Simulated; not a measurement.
How far is this NaCu3H4 from the hull?

Level of theory: DFT PBE, scalar-relativistic, plane waves, PAW. Settings: cutoff 420 eV, Γ-centred meshes spaced at most about 0.3 Å⁻¹ (2π included), Gaussian smearing. No spin polarisation.

The zero of energy is the elements' standard structures at the same level (H₂ as a molecule); no fitted shifts are applied.

These are static total energies at zero pressure. With hydrogen, zero-point motion can shift formation energies by some tens of meV/atom.

The competitors are the elements and 3 reference phases of this chemical system (from databases or known types: CuH, NaCu, NaH), relaxed at the same level; other known phases may be missing.

The candidate was reached from: Zn3CdSe4 type (P-43m).

```cif
data_structure
_symmetry_space_group_name_H-M 'P 1'
_symmetry_Int_Tables_number 1
_cell_length_a 4.2226
_cell_length_b 4.2226
_cell_length_c 4.2226
_cell_angle_alpha 90.000
_cell_angle_beta 90.000
_cell_angle_gamma 90.000
_cell_volume 75.29
loop_
_atom_site_label
_atom_site_type_symbol
_atom_site_fract_x
_atom_site_fract_y
_atom_site_fract_z
_atom_site_occupancy
Na1 Na 0.00000 0.00000 0.00000 1
Cu1 Cu 0.00000 0.50000 0.50000 1
Cu2 Cu 0.50000 0.50000 0.00000 1
Cu3 Cu 0.50000 0.00000 0.50000 1
H1 H 0.70771 0.70771 0.29229 1
H2 H 0.70771 0.29229 0.70771 1
H3 H 0.29229 0.70771 0.70771 1
H4 H 0.29229 0.29229 0.29229 1
```

Problem. Into what would it decompose?

Solution. Its formation energy is 0.098 eV/atom. The lowest competing mixture at this composition is this:

```json
{"phase": "Cu", "space group": "-", "source": "element", "share of atoms": "0.3750", "ΔE_f (eV/atom)": "-0.0001"}
{"phase": "H₂ gas", "space group": "-", "source": "element", "share of atoms": "0.3750", "ΔE_f (eV/atom)": "0.000"}
{"phase": "NaH", "space group": "Fm-3m (No. 225)", "source": "COD", "share of atoms": "0.2500", "ΔE_f (eV/atom)": "-0.196"}
```

The lowest database cell of Cu (-0.0001) lies slightly below the reference, hence the non-zero entry.

The mixture lies at -0.049 eV/atom, and the candidate lies 147 meV/atom above it. The candidate matches no cell in the subsets of the Crystallography Open Database and the Materials Project at hand. At finite temperature the entropy of the gas favours decomposition further.
